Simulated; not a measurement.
A starting guess for Rh:

```yaml
crystal:
  lattice:
    - [0.00000, 1.90000, 1.90000]
    - [1.90000, 0.00000, 1.90000]
    - [1.90000, 1.90000, 0.00000]
  atoms:
    - { symbol: Rh, position: [0.00000, 0.00000, 0.00000] }
```

Q: What pressure does the unnamed program at the PBE level (PAW) find here?

A: 6.4 GPa.

Q: Cell and atoms are relaxed under the start's symmetry. What changes?

A: The volume grows by 2.4 % and the energy changes by -6 meV/atom; space group Fm-3m. Structure at the end of this first relaxation, on a 15×15×15 k-mesh:
```yaml
crystal:
  lattice:
    - [0.00000, 1.91498, 1.91498]
    - [1.91498, 0.00000, 1.91498]
    - [1.91498, 1.91498, 0.00000]
  atoms:
    - { symbol: Rh, position: [0.00000, 0.00000, 0.00000] }
```

Symmetry was held in the PBE relaxation. No spin polarisation was allowed.

Potentials: the earlier of the program's two PAW sets.
